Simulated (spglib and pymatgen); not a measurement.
This cell was written in a non-standard basis with a shifted origin.

```xyz
5
Lattice="1.9493 -8.4066 -7.3802 3.9849 -4.4932 -2.5648 -1.9961 2.0537 5.8689" Properties=species:S:1:pos:R:3 pbc="T T T"
Al     1.5402    -7.9500    -3.8521
Al     1.0726    -5.9335    -2.0817
Al     3.8096    -8.1135    -5.3387
Al     2.8349    -3.9102    -1.6486
Ba     0.3317    -2.7384     0.7232
```

Task: What is the symmetry of this crystal? Give space group, standard cell and sites.

Result: Tetragonal, point group 4/mmm, Pearson symbol tI10; the primitive cell holds 5 atoms. Sites, in one of the equivalent choices of origin:

Space group I4/mmm (No. 139); a = 4.563 Å, b = 4.563 Å, c = 11.355 Å, α = 90.00°, β = 90.00°, γ = 90.00°

```
atom  site  symmetry       x       y       z
----  ----  --------  ------  ------  ------
Ba      2a     4/mmm  0.0000  0.0000  0.0000
Al      4d      -4m2  0.0000  0.5000  0.2500
Al      4e       4mm  0.0000  0.0000  0.3801
```

Structure: Materials Project mp-1903, relaxed with DFT. By spglib and pymatgen, symprec 0.01 Å.
